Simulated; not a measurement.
**Two states of TiCl$_{2}$**

```yaml
crystal:
  lattice:
    - [6.06285, 0.00000, 0.00000]
    - [0.00000, 6.06285, 0.00000]
    - [0.00000, 0.00000, 3.98542]
  atoms:
    - { symbol: Ti, position: [0.00000, 0.00000, 0.00000] }
    - { symbol: Ti, position: [0.50000, 0.50000, 0.50000] }
    - { symbol: Cl, position: [0.30400, 0.30400, 0.00000] }
    - { symbol: Cl, position: [0.69600, 0.69600, 0.00000] }
    - { symbol: Cl, position: [0.80400, 0.19600, 0.50000] }
    - { symbol: Cl, position: [0.19600, 0.80400, 0.50000] }
```

Method: r2SCAN; PAW, plane waves to 500 eV, 4×4×6 Γ-centred mesh, fermi-dirac occupations (width 0.1 eV), atoms fixed.

State A: Ti1 up, Ti2 up (collinear spin). State B: Ti1 up, Ti2 down (collinear spin).

Q: Compare the two self-consistent states.

A: State A is lower by 11.4 meV an atom at zero smearing.

| state | free energy (meV/atom) | largest moment in a small sphere (μB) | net moment (μB/cell) | gap on mesh (eV) | pressure (GPa) | largest force (eV/Å) |
| --- | --- | --- | --- | --- | --- | --- |
| A | 0.0 | 1.60 | 4.00 | 0.72 | -3.6 | 0.00 |
| B | 11.5 | 1.57 | 0.00 | 0.80 | -3.3 | 0.02 |

Origin: a known structure type with other elements, at an estimated volume, so it need not be a known compound.

Time and hardware: of two timed runs behind this (inputs of 6 atoms), the shorter needed 1.8 min of wall time and the longer 2 min, on one thread (processor not recorded). The program was a development build.
